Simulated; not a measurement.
Problem. Band gap from PBEsol minus that from r²SCAN (eV), each on its own relaxed cell (plane waves, PAW; no spin–orbit coupling, no Hubbard U), over 31 phases of the class «sulfides, selenides and tellurides»: what sign and size do you expect?

Solution. Mean -0.62 eV, median -0.61 eV, mean absolute 0.62 eV; eight in ten lie between -0.84 and -0.44 eV, and 0 % are above zero.

Some cases that may be named, with their rank among the 31 from the lowest: MnS, nearly rock salt -1.37 eV (rank 1); MnSe, I-4m2 (Mn on 2a, Se on 2c) -1.23 eV (rank 2); Zn2SeS, P-4m2 (Zn on 2g, Se on 1d, S on 1b) -0.61 eV (rank 16); Zn2SeS, R3m (Zn on 3a, Zn on 3a, Se on 3a, S on 3a) -0.61 eV (rank 17); SnPbSe2, R-3m (Sn on 3b, Pb on 3a, Se on 6c) -0.10 eV (rank 30; its r²SCAN gap is itself only 0.10 eV and closes with PBEsol, so the difference can't be larger); Ge2Sb2Te5, Cm (Pearson symbol mS18) -0.06 eV (rank 31).

The phases are those computed here (of each formula those with measured values and the lowest at some level), not a balanced benchmark, and neither functional is the truth. Pairs that end in unlike spin orders or unlike minima (c/a over 6 % apart, 30 % for weakly bound crystals), magnets with 4f shells, solids of gases and phases set aside for tests are left out.

3 of the phases carry moments, in the orders computed and without U.

Spin orders computed, not proven ground states: MnS, nearly rock salt with PBEsol antiferromagnetic; MnS, nearly rock salt with r²SCAN antiferromagnetic; MnSe, I-4m2 (Mn on 2a, Se on 2c) with PBEsol antiferromagnetic; the same MnSe phase, whose cell comes out nearer to zinc blende, with r²SCAN antiferromagnetic. Not the usual ambient phase: Ge2Sb2Te5, Cm (Pearson symbol mS18). Standing as an ambient phase not checked: MnSe, I-4m2 (Mn on 2a, Se on 2c); Zn2SeS, P-4m2 (Zn on 2g, Se on 1d, S on 1b); Zn2SeS, R3m (Zn on 3a, Zn on 3a, Se on 3a, S on 3a); SnPbSe2, R-3m (Sn on 3b, Pb on 3a, Se on 6c). Perhaps ordered models of mixed-site phases: SnPbSe2, R-3m (Sn on 3b, Pb on 3a, Se on 6c). All cells were relaxed under the symmetry of their starts (and spin orders); stability against distortions was not tested throughout. The SnPbSe2 cell is unstable: with r²SCAN it has imaginary phonons at Γ. Cells of antiferromagnets are given as chemical subcells. Spin–orbit coupling is left out wherever it is not named.

Potentials: the later of the program's two PAW sets.

The program is a plane-wave DFT code.
